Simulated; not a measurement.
Sr (fcc (Cu type)), relaxed with PBE (plane waves, PAW): a = 6.027 Å, b = 6.027 Å, c = 6.027 Å, α = 90.00°, β = 90.00°, γ = 90.00°.

```
Quantity              Result
--------------------  ------
B₀ by P(V) fit (GPa)    11.6
```

### Question
The same phase is relaxed and computed with LDA in the same code. What are the cell and these values now?

### Answer
a = 5.783 Å, b = 5.783 Å, c = 5.783 Å, α = 90.00°, β = 90.00°, γ = 90.00°.

B₀ by P(V) fit (GPa): 14.2

All cells were relaxed under the symmetry of their starts (and spin orders); stability against distortions was not tested throughout. Spin–orbit coupling is left out wherever it is not named.

Potentials: the earlier of the program's two PAW sets. The files were generated under PBE; for other functionals the program regenerates the frozen cores, and for LDA and PBEsol the local potential too.

The program is a plane-wave DFT code.
